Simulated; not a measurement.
Question: Hg (bcc (W type), space group No. 229) is relaxed with the unnamed program at the PBEsol level (PAW). What lattice parameters of the conventional cell result?

Answer: a = 3.630 Å.

These are the values of the symmetrised cell.

Space group Im-3m (bcc (W type)). The first step of the workflow began from a Materials Project structure, measured or hypothetical; the Crystallography Open Database copy checked does not list it. It is not the usual solid phase (space group No. 166). Symmetry was held in the PBEsol relaxation; its stability against distortions is not shown here. The substance is a gas or liquid at ambient conditions. Scalar-relativistic: spin–orbit coupling is off unless named, which matters more the heavier the elements.

Potentials: the later of the program's two PAW sets.
